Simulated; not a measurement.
In$_{2}$Se$_{3}$ in space group P3m1 (No. 156; Pearson symbol hP10) at seven volumes, plane-wave PAW PBE+D3(BJ), shape and atoms relaxed at each. One row is withheld.

```
V (Å³/atom)  P (GPa)
-----------  -------
24.834             ?
25.653          2.67
26.472          1.16
27.290          0.00
28.109         -0.82
28.928         -1.34
29.746         -1.56
```

Question: Fit the shown pressures and predict the withheld one.

Answer: Third-order Birch–Murnaghan: P = (3/2)B₀(x^(7/2) − x^(5/2))[1 + (3/4)(B′ − 4)(x − 1)] with x = (V₀/V)^(2/3). Least squares on the six rows gives V₀ = 27.279 Å³/atom, B₀ = 31.55 GPa, B′ = 11.29. At V = 24.834, x = 1.0646 and P = 4.84 GPa. The run itself gave 4.55 GPa.

The start of the workflow was typed in or built on a structure type; neither database checked (COD, Materials Project) lists it. COD files the formula under space group No. 160, 166, 169, 170. Whether it is the stable phase at ambient conditions was not checked. The cell was relaxed with PBE+D3(BJ) under the symmetry of its start; its stability against distortions is not shown here.

Potentials: the later of the program's two PAW sets.
